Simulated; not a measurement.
InO:
```yaml
crystal:
  lattice:
    - [3.65044, 0.00000, 0.00000]
    - [-1.82522, 3.16138, 0.00000]
    - [0.00000, 0.00000, 11.00357]
  atoms:
    - { symbol: In, position: [0.33333, 0.66667, 0.12477] }
    - { symbol: In, position: [0.66667, 0.33333, 0.62477] }
    - { symbol: In, position: [0.66667, 0.33333, 0.87523] }
    - { symbol: In, position: [0.33333, 0.66667, 0.37523] }
    - { symbol: O, position: [0.33333, 0.66667, 0.57659] }
    - { symbol: O, position: [0.66667, 0.33333, 0.07659] }
    - { symbol: O, position: [0.66667, 0.33333, 0.42341] }
    - { symbol: O, position: [0.33333, 0.66667, 0.92341] }
```

Relaxed with LDA. Special points in fractions of this cell's reciprocal vectors: Γ (0.000, 0.000, 0.000); M (0.500, 0.000, 0.000); K (0.333, 0.333, 0.000); A (0.000, 0.000, 0.500); L (0.500, 0.000, 0.500); H (0.333, 0.333, 0.500).

Q: List the band energies nearest the Fermi level at these points for plane-wave PAW LDA.

A: In eV from the Fermi level; about four levels below and three above (degenerate sets whole), none deeper than 8.9 eV; points with the same levels are listed once. The calculation gives a metal, with no gap over the full k-mesh, so the spacing between the two columns is not a band gap.

| k | below | above |
|---|---|---|
| Γ | -2.40 -2.40 -0.85 -0.50 | 2.33 4.44 4.87 |
| M | -2.93 -2.42 -1.05 -0.02 | 1.69 2.68 3.74 |
| K | -2.38 -2.38 -0.29 -0.29 | 3.16 3.23 4.43 4.43 |
| A | -2.41 -2.41 -2.41 -2.41 | 1.31 1.31 4.75 4.75 |
| L | -3.05 -3.05 -0.42 -0.42 | 2.14 2.14 3.81 3.81 |
| H | -2.72 -2.72 -0.24 -0.24 | 3.19 3.19 4.25 4.25 |

Space group P6_3/mmc. A made-up cell: these elements were put on the sites of a structure type; neither database checked (COD, Materials Project) lists it. Its standing as an ambient phase is unchecked. Symmetry was held in the LDA relaxation; its stability against distortions is not shown here. Spin–orbit coupling is left out wherever it is not named.

Potentials: the earlier of the program's two PAW sets. The files were generated under PBE; for other functionals the program regenerates the frozen cores, and for LDA and PBEsol the local potential too.
